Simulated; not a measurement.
Data:

CeRh₃:
```cif
data_CeRh3
_chemical_formula_sum 'Ce1 Rh3'
_space_group_name_H-M_alt 'Pm-3m'
_space_group_IT_number 221
_space_group_name_Hall '-P 4 2 3'
_cell_length_a 4.03132
_cell_length_b 4.03132
_cell_length_c 4.03132
_cell_angle_alpha 90.000
_cell_angle_beta 90.000
_cell_angle_gamma 90.000
loop_
_atom_site_label
_atom_site_type_symbol
_atom_site_symmetry_multiplicity
_atom_site_Wyckoff_symbol
_atom_site_fract_x
_atom_site_fract_y
_atom_site_fract_z
_atom_site_occupancy
Ce1 Ce 1 a 0.00000 0.00000 0.00000 1
Rh1 Rh 3 c 0.00000 0.50000 0.50000 1
```

This is the r²SCAN-relaxed structure.

Q: All from the unnamed program at the r²SCAN level (PAW), unless another level is named. Estimate the density of states at the Fermi level.

A: 0.80 states/eV per atom (mean over ±0.08 eV).

Q: Give the formation energy from the elements (no fitted shifts).

A: -64 kJ/mol-atom.

The first step of the workflow began from a Materials Project structure, measured or hypothetical; the Crystallography Open Database files this formula in space group No. 221, but the cells were not matched. Its standing as an ambient phase is unchecked. The cell was relaxed with r²SCAN under the symmetry of its start; whether a distortion lowers the energy is not shown. Neither the compound nor the reference solids, fcc Ce and fcc Rh, were run with spin polarisation; a magnetic state of Ce may lie lower at this level, which would make the formation energy less negative. The 4f shell is in the valence. No Hubbard U is applied. The references are the lowest solids computed at this level, not always the standard phases. Spin–orbit coupling is left out wherever it is not named.

Potentials: the later of the program's two PAW sets.
